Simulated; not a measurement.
A comparison from first-principles data. Surface loss at microwave frequencies, Drude damping in the near infrared and electronic heat conduction all follow from the resistivity and the plasma energy of a metal.

The reference row is fcc Ag. Frequency 10 GHz, photon energy 0.8 eV, T = 300 K, Lorenz number 2.44×10⁻⁸ WΩ/K². All rows are cubic metals, run without spin polarisation.

Computed with a plane-wave PAW program. resistivity, plasma energy, N(E_F): LDA, Boltzmann equation with harmonic phonons, 300 K, mean over directions.

Spin–orbit coupling is left out unless named.

The figures follow from the printed values by these rules: R_s = √(πfμ₀ρ) = 6.283 mΩ × √(f ρ); ħγ = ħε₀ω_p²ρ = 0.1345 meV × (ħω_p)² ρ; quality = ω/γ; κ_e = L₀T/ρ = 732/ρ.

| crystal | ρ (μΩ·cm) | ħω_p (eV) | N(E_F) (states/eV/atom) | surface resistance (mΩ) | damping ħγ (meV) | Drude quality | electronic κ (W/(m·K)) |
|---|---|---|---|---|---|---|---|
| fcc Ag, reference | 1.6 | 9.4 | 0.26 | 25 | 19.0 | 42 | 460 |
| fcc Au | 2.3 | 9.0 | 0.28 | 30 | 25.1 | 32 | 320 |
| fcc Pt | 7.1 | 9.2 | 1.97 | ___ | ___ | ___ | ___ |
| fcc Ca | 17 | 3.5 | 2.09 | 82 | 28.0 | 29 | 43 |
| bcc Mo | 5.3 | 9.1 | 0.58 | 46 | 59.0 | 14 | 140 |
| bcc Li | 13 | 6.8 | 0.48 | 72 | 80.9 | 9.9 | 56 |
| fcc Cu | 1.6 | 9.3 | 0.29 | 25 | 18.6 | 43 | 460 |
| TaC (rock salt) | 15 | 8.4 | 0.31 | ___ | ___ | ___ | ___ |

Question: What belongs in the gaps?

Answer: 
- fcc Pt: R_s = 6.283 × √(10 × 7.1) = 53 mΩ; ħγ = 0.1345 × 9.2² × 7.1 = 80.8 meV; Drude quality: 800/80.8 = 9.9; κ_e = 732/7.1 = 100 W/(m·K).
- TaC: R_s = 6.283 × √(10 × 15) = 77 mΩ; ħγ = 0.1345 × 8.4² × 15 = 142 meV; Drude quality: 800/142 = 5.6; κ_e = 732/15 = 49 W/(m·K).

By Drude quality (highest first): fcc Cu (43 ± 8.1) ≈ fcc Ag (42 ± 7.9), fcc Au (32 ± 6.0) ≈ fcc Ca (29 ± 5.4), bcc Mo (14 ± 2.6), fcc Pt (9.9 ± 1.9) ≈ bcc Li (9.9 ± 1.9), TaC (5.6 ± 1.1). The ± follows from allowances picked for this note (resistivity 12 %, plasma energy 4 %, 12 % for the model), carried to first order and added in quadrature; ≈ joins neighbours closer than their two ± added in quadrature. At the edge of that rule, so that a last digit could turn the call: fcc Ag and fcc Au. 0 of the 7 others clearly beat the reference on this figure.

The resistivity of fcc Ca comes out several times too high at this level: measured calcium conducts better than Mo, Pt and Li, so its surface resistance, damping and κ_e here aren't those of the real metal. Only phonon scattering is included, so films lose more. Interband absorption, often the larger optical loss, is outside the Drude quality. Resistivities move by up to 12 % from half the mesh. The rows are a sample of cubic metals; oxides, V to Ni (no spin in these runs) and Tl, Pb, Bi were not drawn. Limits of the draw: cubic metals without O, V to Ni, Tl, Pb or Bi. As a rule kept out of such tables: 4f compounds, open-shell compounds run without a Hubbard term, cells found unstable in the tests at hand, cells close to a higher symmetry, and runs set to a pressure or over 12 % in volume from the crystal's fullest run.
